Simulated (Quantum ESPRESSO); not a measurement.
BiF$_{3}$: field gradients at the nuclei

```
CELL_PARAMETERS angstrom
      6.54765     0.00000     0.00000
      0.00000     7.06834     0.00000
      0.00000     0.00000     4.67482
ATOMIC_POSITIONS crystal
  Bi 0.63534 0.75000 0.95625
  Bi 0.36466 0.25000 0.04375
  Bi 0.86466 0.25000 0.45625
  Bi 0.13534 0.75000 0.54375
  F  0.16554 0.43870 0.36853
  F  0.83446 0.56130 0.63147
  F  0.33446 0.56130 0.86853
  F  0.66554 0.43870 0.13147
  F  0.66554 0.06130 0.13147
  F  0.33446 0.93870 0.86853
  F  0.83446 0.93870 0.63147
  F  0.16554 0.06130 0.36853
  F  0.52992 0.25000 0.60815
  F  0.47008 0.75000 0.39185
  F  0.97008 0.75000 0.10815
  F  0.02992 0.25000 0.89185
```
Geometry: a computed entry of the Materials Project; it was not checked against measured cells. It is BiF3 in Pnma; whether this form has been observed was not checked. Stability against distortions was not tested.

Principal values are ordered |Vxx| ≤ |Vyy| ≤ |Vzz|, η = (Vxx − Vyy)/Vzz, and C_Q = eQVzz/h is given by its size. Cores are frozen. Against all-electron runs on small test molecules, this scheme's |Vzz| missed by −6 to +4 % (−29 % in KF) on F. Bi had no test against all-electron runs. Spin–orbit coupling is left out, a limit on Bi.

Quadrupole moments taken as inputs (sizes, barn, from the tables of PySCF and pymatgen): ²⁰⁹Bi 0.516.

Problem. What do the calculations give at each independent site (field gradients by the PAW reconstruction of the field gradient on a scalar-relativistic PBE ground state (a modified build of Quantum ESPRESSO, JTH datasets), 22.5 Ha, k-mesh 4×3×5 through Γ)?

Solution. 
```tsv
site	site symmetry	Vzz (10²¹ V/m²)	η_Q	∣C_Q∣ (MHz)
Bi (atoms 1, 2, 3, 4)	m	9.45	0.68	118 (²⁰⁹Bi)
F1 (atoms 5, 6, 7, 8, 9, 10, …)	1	-7.14	0.56	–
F2 (atoms 13, 14, 15, 16)	m	8.41	0.89	–
```
